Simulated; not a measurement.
## Zone-centre phonons of TaSnO₃: input and output

Computed with DFT PBEsol, scalar-relativistic, plane waves, PAW.

Launched with:
```bash
dft run input.yaml --threads 1 --pin off --max-ram 3072MiB --backend cpu --events-out ev --progress --plain --runs-dir out
```

Input (bare energies are in eV):
```yaml
crystal:
  lattice:
    - [4.0263125881, 0.0, 0.0]
    - [0.0, 4.0263125881, 0.0]
    - [0.0, 0.0, 4.0263125881]
  atoms:
    - { symbol: Ta, position: [0.5, 0.5, 0.5] }
    - { symbol: Sn, position: [0.0, 0.0, 0.0] }
    - { symbol: O, position: [0.0, 0.5, 0.5] }
    - { symbol: O, position: [0.5, 0.0, 0.5] }
    - { symbol: O, position: [0.5, 0.5, 0.0] }
basis:
  ecutwfc: 420
kpoints:
  mp_grid: { grid: [10, 10, 10] }
hamiltonian:
  xc: pbesol
scf:
  occupations: { method: fermi_dirac, width: 0.15 }
output:
  eigenvalues: true
phonons:
  method: dfpt
  eigenvectors: true
```

Results section of the output:
```
--- Phonons (Γ-DFPT): 4 representative perturbations + reference, on 216 of 1000 k-points (Σ response iterations 12) ---
  k mesh reduced under 8 symmetry operations, with k and −k counted as one. Each operation leaves every solved displacement unchanged or reverses it
  ASR residual: 1.568e-3 → 0.000e0 eV/Å²; symmetrization residual: 6.393e-6 eV/Å²
  ASR residual per site (eV/Å²): 1.57e-3 2.74e-5 6.23e-4 6.23e-4 6.23e-4
  Γ frequencies (cm⁻¹): -35.02 -35.02 -35.02 0.00 0.00 0.00 253.59 253.59 253.59 266.37 266.37 266.37 552.34 552.34 552.34
  non-analytic LO–TO correction: not included (Born effective charges unavailable; polar crystals: no LO–TO splitting at Γ)
```


In a metal, frequencies and elastic constants depend on the k mesh and the smearing, soft modes and shear constants most. Spin polarisation was left out, and a magnetic state may lie lower. Spin–orbit coupling is left out, which can shift energies with elements as heavy as these.

Negative frequencies stand for imaginary ones: the cell is unstable against these modes.

Run time: a run of the PBEsol phonon calculation behind this took 4.3 min of wall time on one thread of Arm Neoverse V1, with a peak memory of 1.4 GiB. The host was shared, so the time is rough. The program was a development build.
